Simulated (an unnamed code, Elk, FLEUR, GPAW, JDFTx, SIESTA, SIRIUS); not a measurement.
**TlI: programs and potentials compared**

```xyz
2
Lattice="4.1980 0.0000 0.0000 0.0000 4.1980 0.0000 0.0000 0.0000 4.1980" Properties=species:S:1:pos:R:3 pbc="T T T"
Tl    0.0000    0.0000    0.0000
I     2.0990    2.0990    2.0990
```

Alike in all runs: task band structure; functional PBEsol; k mesh 6 × 6 × 6; occupations fermi-dirac, width 0.05 eV; no spin polarisation; no spin-orbit coupling. Pressure is positive in compression and, in plane waves, holds the error of the finite cutoff, which the unnamed code's Pulay term estimates and takes out. Gaps are the smaller of the mesh's and the band path's.

```csv
program and potentials,plane-wave cutoff (eV),notes,band gap (eV),pressure (GPa)
"unnamed code, unnamed-code PAW",420,"potentials made for PBE, which the unnamed code adapts in part; 15 valence electrons an atom on average; Pulay term of +0.03 GPa included",1.52,-0.89
"Elk, all-electron APW+lo",-,-,1.51,-
"SIRIUS, all-electron FP-LAPW, apw+lo standard",-,-,1.52,-
"GPAW, PAW data sets generated for this functional",600,10 valence electrons an atom on average,1.49,-0.95
"JDFTx, PseudoDojo-SR-PBEsol-0.4.1-standard with smoothed tails",952,10 valence electrons an atom on average,1.53,-
"FLEUR, all-electron, FLAPW",-,-,1.52,-
"SIESTA, files PseudoDojo sr-pbesol-0.4.1-standard, DZP (energy shift 0.003 Ry; two zetas on semicore shells)",-,atomic basis; 10 valence electrons an atom on average,1.52,-0.84
```

The band gap spans 1.49 (GPAW, PAW data sets generated for this functional) to 1.53 eV (JDFTx, PseudoDojo-SR-PBEsol-0.4.1-standard with smoothed tails), with all-electron results at 1.51 to 1.52. The pressure spans -0.95 (GPAW, PAW data sets generated for this functional) to -0.84 GPa (SIESTA, files PseudoDojo sr-pbesol-0.4.1-standard, DZP (energy shift 0.003 Ry; two zetas on semicore shells)). Spin-orbit coupling, left out here, moves the band edges of heavy atoms. The paths' points differ, which is worth about 0.01 eV. Rows in atomic bases carry the error of their basis and grid, which can be large.

The functional is the same throughout but for its coding, so the spread measures potentials, basis and numerics; runs on potential files found faulty are left out.

Wall-clock times with 2 atoms in the input: PBEsol band structure in the unnamed code, 5 s on one thread. Each time covers all that its run computed. The hosts were shared with other jobs. The unnamed code was a development build.
